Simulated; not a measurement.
K₂Sn₂O₃ (I2_13), relaxed with PBEsol (plane waves, PAW): a = b = c = 8.312 Å, α = β = γ = 90.00°.

- gap (eV) = 1.07
- ΔH_f (eV/atom) = -1.45
- B₀ by P(V) fit (GPa) = 25.0
- electron conductivity mass (mₑ) = 0.60

The same phase is relaxed and computed with r²SCAN in the same code. What are the cell and these values now?

a = b = c = 8.360 Å, α = β = γ = 90.00°.

- gap (eV) = 1.50
- ΔH_f (eV/atom) = -1.57
- B₀ by P(V) fit (GPa) = 26.1
- electron conductivity mass (mₑ) = 0.67

Standing as an ambient phase not checked: K2Sn2O3, I2_13 (K on 8a, Sn on 8a, O on 12b). All cells were relaxed under the symmetry of their starts (and spin orders); stability against distortions was not tested throughout. Spin–orbit coupling is left out wherever it is not named.

Potentials: the earlier of the program's two PAW sets. The files were generated under PBE; for other functionals the program regenerates the frozen cores, and for LDA and PBEsol the local potential too.

The program is a plane-wave DFT code.

Formation energies count from the lowest solids of the elements computed at the same level, not from gases.
